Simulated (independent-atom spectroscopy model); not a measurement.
# X-ray reflectivity of V / AlAs / SiC

Simulated: specular X-ray reflectivity by Parratt recursion with Névot-Croce roughness and Henke factors; no beam divergence or background; θ is the grazing angle of incidence, not 2θ. Photon energy 8047.8 eV; layers from the top.

```csv
layer,density (g/cm³),thickness (nm),roughness of its top (nm)
V,5.84,9.73,0.26
AlAs,3.75,12.3,0.74
SiC,3.21,substrate,0.24
```

(θ (°), log₁₀ R): (0.090, -0.02), (0.130, -0.04), (0.170, -0.05), (0.210, -0.07), (0.250, -0.10), (0.290, -0.25), (0.330, -0.43), (0.370, -0.65), (0.410, -0.90), (0.450, -1.23), (0.490, -1.63), (0.530, -2.05), (0.570, -2.30), (0.610, -2.33), (0.650, -2.29), (0.690, -2.26), (0.730, -2.29), (0.770, -2.37), (0.810, -2.52), (0.850, -2.72), (0.890, -2.94), (0.930, -3.14), (0.970, -3.27), (1.010, -3.32), (1.050, -3.29), (1.090, -3.24), (1.130, -3.23), (1.170, -3.26), (1.210, -3.35), (1.250, -3.46), (1.290, -3.59), (1.330, -3.71), (1.370, -3.84), (1.410, -3.94), (1.450, -3.97), (1.490, -3.95), (1.530, -3.92), (1.570, -3.94), (1.610, -3.99), (1.650, -4.05), (1.690, -4.11), (1.730, -4.19), (1.770, -4.28), (1.810, -4.38), (1.850, -4.44), (1.890, -4.46), (1.930, -4.46), (1.970, -4.49), (2.010, -4.53), (2.050, -4.56)

The reflectivity stays below one half from 0.33° on. Away from its ends the grid shows 3 minima deeper than 0.02 in log₁₀ R, and log₁₀ R is -4.6 at 2.05°.
